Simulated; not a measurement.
Equation of state of Ge$_{2}$W

A database entry relaxed whole under r2SCAN (I4/mmm):

```xyz
3
Lattice="-1.6609 1.6609 4.0954 1.6609 -1.6609 4.0954 1.6609 1.6609 -4.0954" Properties=species:S:1:pos:R:3 pbc="T T T"
Ge    0.0000    0.0000    2.7656
Ge    0.0000    0.0000    5.4252
W     0.0000    0.0000    0.0000
```

The cell was scaled uniformly, its shape held, and the atoms relaxed at each volume with plane-wave PAW DFT (r2SCAN, 500 eV, 13×13×13 Γ-centred mesh, fermi-dirac occupations of width 0.100 eV; no spin, no spin-orbit coupling). One row is withheld.

```json
{"volume (Å³/atom)": "14.160", "energy over the lowest (meV/atom)": "35.6", "pressure (GPa)": "13.58"}
{"volume (Å³/atom)": "14.461", "energy over the lowest (meV/atom)": "15.1", "pressure (GPa)": "8.53"}
{"volume (Å³/atom)": "14.762", "energy over the lowest (meV/atom)": "3.5", "pressure (GPa)": "4.03"}
{"volume (Å³/atom)": "15.064", "energy over the lowest (meV/atom)": "0.0", "pressure (GPa)": "0.01"}
{"volume (Å³/atom)": "15.365", "energy over the lowest (meV/atom)": "3.6", "pressure (GPa)": "-3.57"}
{"volume (Å³/atom)": "15.666", "energy over the lowest (meV/atom)": "?", "pressure (GPa)": "?"}
{"volume (Å³/atom)": "15.968", "energy over the lowest (meV/atom)": "29.2", "pressure (GPa)": "-9.59"}
```

**Question.** Fit the pressures of the other rows to the third-order Birch-Murnaghan form.

**Answer.** With f = [(V₀/V)^(2/3) − 1]/2 and P = 3B₀f(1 + 2f)^(5/2)[1 + 3(B₀′ − 4)f/2], least squares gives V₀ = 15.06 Å³ an atom, B₀ = 189 GPa and B₀′ = 4.8; the rows miss the fit by less than 0.01 GPa. The slope of the energies differs from these pressures by 0.11 GPa, since they are taken to zero smearing while pressures follow the free energy.

**Question.** What does the withheld row hold?

**Answer.** The fit gives -6.75 GPa at 15.666 Å³; the run gave -6.76 GPa and 13.5 meV an atom.

Caveats: the shape of the cell was held, so B₀ is an upper bound where the axes differ in stiffness; 0 K, fixed nuclei; the symmetry was kept, and this need not be the phase that is stable at 0 K; one mesh for all volumes; pressure is positive in compression.

Cost: 8 timed runs behind this (inputs of 3 atoms) took 31 to 70 s of wall time each (median 56 s), on 2 threads of Arm Neoverse V2. Launch command: `dft run input.yaml --threads 2 --pin off --max-ram 5632MiB --backend cpu --events-out ev --progress --plain --runs-dir out`. The hosts were shared, and the program was a development build.
